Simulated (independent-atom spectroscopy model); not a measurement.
## PrMo₆S₈: ion backscattering

Material: PrMo₆S₈, density 5.773 g/cm³ (from a DFT-relaxed cell). Calculated for a thin film: kinematic factor at the mean atomic weight, Rutherford cross section in the laboratory frame with L'Ecuyer screening, area = atoms × cross section. Energy loss, isotope splitting and nuclear resonances are left out, resolution is ideal, and atoms about as light as the ion give no peak.

Input settings:

```yaml
task: "rbs"
elements: ["Pr", "Mo", "S"]
counts: [1, 6, 8]
density: 5.773   # g/cm^3
ion: "He"
ion_energy: 1.5   # MeV
scattering_angle: 160   # deg
```

Conditions: 1.5 MeV ⁴He ions, scattering angle 160°.

| energy (keV) | assignment | relative intensity | kinematic factor | cross section (b/sr) |
| --- | --- | --- | --- | --- |
| 922 | S | 19.0 | 0.6145 | 0.607 |
| 1276 | Mo | 100.0 | 0.8505 | 4.26 |
| 1343 | Pr | 32.8 | 0.8956 | 8.38 |

**Question.** How do the shares of the listed intensity compare with the atomic fractions?

**Answer.** Mo: 65.9 % of the intensity, 40.0 % of the atoms; Pr: 21.6 % of the intensity, 6.7 % of the atoms; S: 12.5 % of the intensity, 53.3 % of the atoms. The Rutherford cross section grows roughly as Z².
